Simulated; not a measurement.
Polymorphs of Si2Ni, each relaxed with r²SCAN+D4 in a plane-wave PAW code:

A: P6/mmm
a = b = 4.210 Å, c = 2.462 Å, α = β = 90.00°, γ = 120.00°

```
atom  site  symmetry       x       y       z
----  ----  --------  ------  ------  ------
Ni      1a     6/mmm  0.0000  0.0000  0.0000
Si      2d      -6m2  0.3333  0.6667  0.5000
```

B: P-3m1
a = 2.834 Å, b = 2.834 Å, c = 5.286 Å, α = 90.00°, β = 90.00°, γ = 120.00°

```csv
atom,site,symmetry,x,y,z
Ni,1a,-3m.,0.0000,0.0000,0.0000
Si,2d,3m.,0.3333,0.6667,0.3168
```

Task: Order them by energy per atom at 0 K (lowest first) at the level r²SCAN+D4.

Result: B (+0 meV/atom), A (+415 meV/atom)

Constructed cells (a structure type filled with these elements, in neither database checked): A. Typed or built starts, not in the databases checked: B. Not the usual ambient phase: A; B. Began spin-polarised and lost the moments: B. Kept a weak moment (0.09 μB per cell): A. All cells were relaxed under the symmetry of their starts (and spin orders); stability against distortions was not tested throughout.

Energies hold the estimated change up to a 700 eV cutoff; steps of a few meV lie near the error of the meshes.

Potentials: the earlier of the program's two PAW sets.
